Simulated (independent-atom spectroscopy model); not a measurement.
# X-ray reflectivity of CdTe / Al₂O₃

Model calculation of the specular X-ray reflectivity by Parratt recursion with Névot-Croce roughness and Henke factors; no beam divergence or background; θ is the grazing angle of incidence, not 2θ. Photon energy 8047.8 eV; layers from the top.

```tsv
layer	density (g/cm³)	thickness (nm)	roughness of its top (nm)
CdTe	5.19	5.58	0.99
Al₂O₃	3.95	substrate	0.79
```

(θ (°), log₁₀ R): (0.100, -0.03), (0.150, -0.05), (0.200, -0.08), (0.250, -0.13), (0.300, -0.66), (0.350, -1.17), (0.400, -1.47), (0.450, -1.72), (0.500, -1.95), (0.550, -2.18), (0.600, -2.41), (0.650, -2.64), (0.700, -2.89), (0.750, -3.14), (0.800, -3.40), (0.850, -3.65), (0.900, -3.88), (0.950, -4.07), (1.000, -4.22), (1.050, -4.33), (1.100, -4.43), (1.150, -4.53), (1.200, -4.64), (1.250, -4.78), (1.300, -4.93), (1.350, -5.11), (1.400, -5.32), (1.450, -5.55), (1.500, -5.81), (1.550, -6.11), (1.600, -6.44), (1.650, -6.79), (1.700, -7.08), (1.750, -7.23), (1.800, -7.28), (1.850, -7.30), (1.900, -7.34), (1.950, -7.42), (2.000, -7.53), (2.050, -7.68), (2.100, -7.87), (2.150, -8.09), (2.200, -8.35), (2.250, -8.65)

The reflectivity stays below one half from 0.3° on. Away from its ends the grid shows no minima deeper than 0.02 in log₁₀ R, and log₁₀ R is -8.7 at 2.25°.
